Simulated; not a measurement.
TaS$_{2}$:
```xyz
3
Lattice="1.6705 0.9645 6.9852 -1.6705 0.9645 6.9852 0.0000 -1.9289 6.9852" Properties=species:S:1:pos:R:3 pbc="T T T"
Ta     0.0000     0.0000     3.4948
S      0.0000     0.0000    12.0429
S      0.0000     0.0000     8.9173
```

Relaxed with PBE. Special points in fractions of this cell's reciprocal vectors: Γ (0.000, 0.000, 0.000); T (0.500, 0.500, 0.500); H2 (0.821, 0.179, 0.500); H0 (0.500, -0.179, 0.179); L (0.500, 0.000, 0.000); S0 (0.340, -0.340, 0.000); S2 (0.660, 0.000, 0.340); F (0.500, 0.000, 0.500).

Q: List the band energies nearest the Fermi level at these points for PBE in a plane-wave PAW code.

A: In eV from the Fermi level; about four levels below and three above (degenerate sets whole), none deeper than 8.9 eV; points with the same levels are listed once.

```json
[
 {"k": "Γ", "below": "-2.45 -2.45 -1.34 -1.34 -1.05", "above": "0.78 3.21 3.21"},
 {"k": "T", "below": "-2.45 -2.45 -1.97 -1.33 -1.33", "above": "1.33 3.23 3.23"},
 {"k": "H2", "below": "-3.85 -3.47 -2.74 -1.76", "above": "0.65 2.35 4.20"},
 {"k": "L", "below": "-2.92 -1.46 -1.27 -0.29", "above": "3.58 3.92 4.48"},
 {"k": "S0", "below": "-3.88 -3.48 -2.73 -1.77", "above": "0.66 2.33 4.20"},
 {"k": "F", "below": "-2.90 -1.65 -1.31 -0.25", "above": "3.57 3.94 4.28"}
]
```

Space group R3m. The workflow started from a Materials Project entry (that database holds measured and hypothetical structures alike); the Crystallography Open Database copy checked does not list it. This is the 3R stacking of trigonal-prismatic layers; the phase usual at ambient conditions is the 2H stacking. The cell was relaxed with PBE under the symmetry of its start; its stability against distortions is not shown here. The run is not spin-polarised. A crystal of weakly bound layers computed without a dispersion correction: the cell and the soft elastic constants depend strongly on that. With an odd number of electrons in the cell and no spin polarisation, the count alone makes it a metal. Spin–orbit coupling is left out wherever it is not named.

Potentials: the earlier of the program's two PAW sets.
